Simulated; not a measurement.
Co₂N in space group Pnnm (No. 58; Co on 4g, N on 2a) under volume change, the unnamed program at the PBEsol level (PAW), shape and atoms relaxed at each volume.

```csv
V (Å³/atom),E − E(relaxed) (meV/atom),P (GPa)
8.017,[?],[?]
8.281,30.9,19.94
8.546,[?],[?]
8.810,0.0,0.00
9.074,6.4,-7.55
9.339,24.2,-13.77
9.603,51.3,-19.14
```

**Question.** Complete the blanks.

**Answer.** 
- 8.546, E − E(relaxed) (meV/atom): 7.3
- 8.546, P (GPa): 9.08
- 8.017, E − E(relaxed) (meV/atom): 74.2
- 8.017, P (GPa): 32.87

**Question.** What does a third-order Birch–Murnaghan fit give for V₀, B₀ and B′?

**Answer.** V₀ = 8.81 Å³/atom, B₀ = 275 GPa, B′ = 5.0.

The workflow started from an entry of the Crystallography Open Database (COD). Whether it is the stable phase at ambient conditions was not checked. Symmetry was held in the PBEsol relaxation; whether a distortion lowers the energy is not shown. The workflow began spin-polarised and lost its moments.

Potentials: the later of the program's two PAW sets.
